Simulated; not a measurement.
Problem. GePt in space group Pnma (No. 62; Ge on 4c, Pt on 4c) is relaxed with plane-wave PAW r²SCAN. What lattice parameters of the conventional cell result?

Solution. a = 5.774 Å, b = 3.720 Å, c = 6.109 Å.

Problem. Give the free coordinates with the occupied sites.

Solution. In one choice of origin and axes:

| atom | site | symmetry | x | y | z |
|---|---|---|---|---|---|
| Ge | 4c | .m. | 0.1866 | 0.2500 | 0.4124 |
| Pt | 4c | .m. | 0.0028 | 0.7500 | 0.1933 |

Problem. Is it a metal or does it have a gap at this level?

Solution. No gap at this level.

The r²SCAN relaxation kept the symmetry of its start. The run is not spin-polarised. Spin–orbit coupling is left out wherever it is not named.

Potentials: the earlier of the program's two PAW sets.
